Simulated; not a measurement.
The relaxed structure here is a generated cell of Nb: the first start was made by a random draw of sites in a space group, and the end was not matched to a known phase here, so it may be hypothetical. Known forms of Nb include space group No. 229.

A relaxed structure of Nb. Computed with PBEsol (plane waves to 420 eV, PAW, scalar-relativistic).

```cif
data_Nb4
_chemical_formula_sum 'Nb4'
_space_group_name_H-M_alt 'P 1'
_space_group_IT_number 1
_cell_length_a 5.56746
_cell_length_b 5.56746
_cell_length_c 2.68582
_cell_angle_alpha 90.000
_cell_angle_beta 90.000
_cell_angle_gamma 120.000
loop_
_space_group_symop_operation_xyz
  'x, y, z'
loop_
_atom_site_label
_atom_site_type_symbol
_atom_site_fract_x
_atom_site_fract_y
_atom_site_fract_z
_atom_site_occupancy
Nb1 Nb 0.50000 0.00000 0.00000 1
Nb2 Nb 0.00000 0.50000 0.00000 1
Nb3 Nb 0.50000 0.50000 0.00000 1
Nb4 Nb 0.00000 0.00000 0.50000 1
```

**Question.** Find the space group and the Wyckoff positions (tolerance 0.01 Å).

**Answer.** Space group P6/mmm (No. 191); a = b = 5.567 Å, c = 2.686 Å, α = β = 90.00°, γ = 120.00°

```tsv
atom	site	symmetry	x	y	z
Nb	3f	mmm	0.0000	0.5000	0.0000
Nb	1b	6/mmm	0.0000	0.0000	0.5000
```

**Question.** Give the shortest distances between elements (the closest pairs, up to four, under 3.6 Å).

**Answer.** Nb–Nb 2.69 Å.

The volume per atom comes out as 18.02 Å³ and the density comes out as 8.56 g/cm³. The band gap is zero (metallic) and the density of states at the Fermi level is about 0.99 states/eV/atom (0.05 eV Fermi–Dirac broadening, 10×10×17 k-mesh).

No spin polarisation in the result.

The run could not lower the symmetry of its start; a shaken copy of this end point relaxes with PBEsol to Im-3m (No. 229), 0.27 eV/atom lower.
